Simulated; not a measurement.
The relaxed structure here is a generated cell of Hf: the first start was made by placing the elements on the sites of a structure type, and the end was not matched to a known phase here, so it may be hypothetical. Known forms of Hf include space group No. 194.

A relaxed structure of Hf. Level of theory: r2SCAN (plane waves to 500 eV, PAW, scalar-relativistic).

```cif
data_Hf
_chemical_formula_sum 'Hf1'
_space_group_name_H-M_alt 'P 1'
_space_group_IT_number 1
_cell_length_a 2.89445
_cell_length_b 2.89445
_cell_length_c 2.89445
_cell_angle_alpha 90.000
_cell_angle_beta 90.000
_cell_angle_gamma 90.000
loop_
_space_group_symop_operation_xyz
  'x, y, z'
loop_
_atom_site_label
_atom_site_type_symbol
_atom_site_fract_x
_atom_site_fract_y
_atom_site_fract_z
_atom_site_occupancy
Hf1 Hf 0.00000 0.00000 0.00000 1
```

Problem. Determine the symmetry and give the standard cell with its independent sites.

Solution. Space group Pm-3m (No. 221); a = b = c = 2.8944 Å, α = β = γ = 90.00°

```tsv
atom	site	symmetry	x	y	z
Hf	1a	m-3m	0.0000	0.0000	0.0000
```

This is the simple cubic type.

Problem. Give the shortest distances between elements (the closest pairs, up to four, under 3.6 Å).

Solution. Hf–Hf 2.89 Å.

```yaml
volume_per_atom: 24.25 Å³
band_gap: zero (metallic)
Density of states at the Fermi level: about 1.6 states/eV/atom (0.05 eV Fermi–Dirac broadening, 16×16×16 k-mesh)
```

The run was not spin-polarised, so magnetism was not tested.

The run could not lose the symmetry of its start, so the end can be a saddle point.
